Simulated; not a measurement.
Simulated powder pattern, Cu Kα, λ = 1.54184 Å (kinematic, ideal powder, no thermal factors, no anomalous dispersion; the 30 strongest lines at most, above 1 %, up to 2θ = 90°):

```json
[
 {"2θ (°)": "11.17", "I/Imax (%)": "19"},
 {"2θ (°)": "22.44", "I/Imax (%)": "2.3"},
 {"2θ (°)": "25.54", "I/Imax (%)": "9.3"},
 {"2θ (°)": "32.27", "I/Imax (%)": "7.3"},
 {"2θ (°)": "32.59", "I/Imax (%)": "5.0"},
 {"2θ (°)": "33.95", "I/Imax (%)": "33"},
 {"2θ (°)": "34.56", "I/Imax (%)": "100"},
 {"2θ (°)": "39.94", "I/Imax (%)": "74"},
 {"2θ (°)": "41.34", "I/Imax (%)": "34"},
 {"2θ (°)": "45.81", "I/Imax (%)": "3.9"},
 {"2θ (°)": "46.76", "I/Imax (%)": "49"},
 {"2θ (°)": "51.81", "I/Imax (%)": "4.1"},
 {"2θ (°)": "57.35", "I/Imax (%)": "9.4"},
 {"2θ (°)": "57.96", "I/Imax (%)": "2.7"},
 {"2θ (°)": "59.03", "I/Imax (%)": "26"},
 {"2θ (°)": "63.39", "I/Imax (%)": "5.3"},
 {"2θ (°)": "64.16", "I/Imax (%)": "18"},
 {"2θ (°)": "67.54", "I/Imax (%)": "4.7"},
 {"2θ (°)": "68.28", "I/Imax (%)": "15"},
 {"2θ (°)": "68.34", "I/Imax (%)": "5.6"},
 {"2θ (°)": "72.34", "I/Imax (%)": "2.9"},
 {"2θ (°)": "76.14", "I/Imax (%)": "6.7"},
 {"2θ (°)": "77.78", "I/Imax (%)": "3.1"},
 {"2θ (°)": "78.48", "I/Imax (%)": "11"},
 {"2θ (°)": "78.84", "I/Imax (%)": "18"},
 {"2θ (°)": "80.75", "I/Imax (%)": "7.5"},
 {"2θ (°)": "82.14", "I/Imax (%)": "18"},
 {"2θ (°)": "82.36", "I/Imax (%)": "5.1"},
 {"2θ (°)": "83.06", "I/Imax (%)": "4.4"},
 {"2θ (°)": "86.15", "I/Imax (%)": "2.4"}
]
```

The pattern belongs to a structure relaxed with plane-wave PAW PBEsol.

**Question.** Which compound is it?
A. NbSnSe, P4/nmm (Nb on 2c, Sn on 2a, Se on 2c)
B. Nb3Ir, Cu3Au type
C. TiSnO, P4/nmm (Ti on 2c, Sn on 2a, O on 2c)
D. YNbN3, cubic perovskite

**Answer.** A, NbSnSe, P4/nmm (Nb on 2c, Sn on 2a, Se on 2c)

**Question.** Give the lattice parameters.

**Answer.** a = 3.885 Å, c = 7.923 Å.

The start of the workflow was typed in or built on a structure type; neither database checked (COD, Materials Project) lists it. Its standing as an ambient phase is unchecked. The cell was relaxed with PBEsol under the symmetry of its start; whether a distortion lowers the energy is not shown. The workflow began spin-polarised and lost its moments. The volume moved by -19 % from the start of the relaxation. Spin–orbit coupling is left out wherever it is not named.

Potentials: the earlier of the program's two PAW sets. The files were generated under PBE; for other functionals the program regenerates the frozen cores, and for LDA and PBEsol the local potential too.
